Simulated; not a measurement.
Data sheet: LiGeN (DFT)

LiGeN:
```yaml
crystal:
  lattice:
    - [3.01574, 0.00000, 0.00000]
    - [-1.50787, 2.61171, 0.00000]
    - [0.00000, 0.00000, 9.43086]
  atoms:
    - { symbol: Li, position: [0.66667, 0.33333, 0.74163] }
    - { symbol: Li, position: [0.33333, 0.66667, 0.24163] }
    - { symbol: Ge, position: [0.00000, 0.00000, 0.49860] }
    - { symbol: Ge, position: [0.00000, 0.00000, 0.99860] }
    - { symbol: N, position: [0.33333, 0.66667, 0.60440] }
    - { symbol: N, position: [0.66667, 0.33333, 0.10440] }
```

Space group P6_3mc (No. 186); conventional cell a = b = 3.0157 Å, c = 9.4309 Å, α = β = 90.00°, γ = 120.00°.

Method: DFT-PBE with PAW potentials. Structure relaxed to zero pressure with the same functional. Other levels are named where they apply.

### Cell and energy

```
Quantity                                                       Value
-----------------------------------------------------  -------------
Volume per atom                                             12.38 Å³
Density                                                   4.18 g/cm³
Formation energy from the elements (no fitted shifts)  -0.28 eV/atom
```

### Electronic structure

```
Quantity                                                                    Value
----------------------------------------  ---------------------------------------
Band gap                                                       1.45 eV (indirect)
Valence-band maximum                      on the K–Γ line, 56 % of the way from K
Conduction-band minimum                               at M (3 equivalent valleys)
Smallest direct gap on the standard path                                  2.41 eV
Electron effective mass                    0.43, 0.49, 0.68 mₑ (principal values)
Gap with spin–orbit coupling                                              1.44 eV
```

### Mechanics

```
Item                                   Value
----------------------------------  --------
Bulk modulus (Birch–Murnaghan fit)  64.0 GPa
Pressure derivative B′                   5.4
```

The workflow started from a Materials Project entry (that database holds measured and hypothetical structures alike); the Crystallography Open Database copy checked does not list it. Whether it is the stable phase at ambient conditions was not checked. The PBE relaxation kept the symmetry of its start; whether a distortion lowers the energy is not shown. The references are the lowest solids computed at this level, not always the standard phases (solids in place of the gases). Spin–orbit coupling is left out wherever it is not named.

Potentials: the later of the program's two PAW sets.
